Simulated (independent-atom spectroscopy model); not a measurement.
Simulated: specular X-ray reflectivity by Parratt recursion with Névot-Croce roughness and Henke factors; no beam divergence or background; θ is the grazing angle of incidence, not 2θ. Photon energy 8047.8 eV (λ = 1.5406 Å).

Question: A film of ZrO₂ lies on InP (density 4.81 g/cm³, roughness 0.31 nm). What thickness, density and surface roughness give this curve?

```tsv
θ (°)	log₁₀ R
0.08	-0.01
0.11	-0.01
0.14	-0.02
0.17	-0.02
0.2	-0.03
0.23	-0.04
0.26	-0.05
0.29	-0.08
0.32	-0.21
0.35	-0.85
0.38	-0.98
0.41	-1.21
0.44	-1.59
0.47	-1.64
0.5	-1.67
0.53	-1.89
0.56	-2.16
0.59	-2.18
0.62	-2.16
0.65	-2.28
0.68	-2.52
0.71	-2.65
0.74	-2.59
0.77	-2.60
0.8	-2.75
0.83	-2.96
0.86	-3.02
0.89	-2.95
0.92	-2.96
0.95	-3.12
0.98	-3.32
1.01	-3.34
1.04	-3.26
1.07	-3.28
1.1	-3.43
1.13	-3.62
1.16	-3.63
1.19	-3.54
1.22	-3.55
1.25	-3.70
1.28	-3.88
1.31	-3.90
1.34	-3.81
1.37	-3.80
1.4	-3.93
1.43	-4.13
1.46	-4.16
1.49	-4.06
1.52	-4.04
1.55	-4.15
1.58	-4.35
1.61	-4.41
1.64	-4.30
1.67	-4.26
1.7	-4.36
1.73	-4.55
1.76	-4.64
1.79	-4.54
1.82	-4.48
1.85	-4.55
```

Answer: The curve was made with thickness 28.1 nm, density 5.4 g/cm³ and roughness 0.37 nm. In a fit the fringe spacing fixes the thickness, the fringe contrast, and the critical angle where the film's is the higher one, the density, and the decay at high angle the roughness. Three successive clear minima on this grid, from 1.46° to 1.76°, give λ/(2Δsin θ) ≈ 29 nm without a refraction correction.
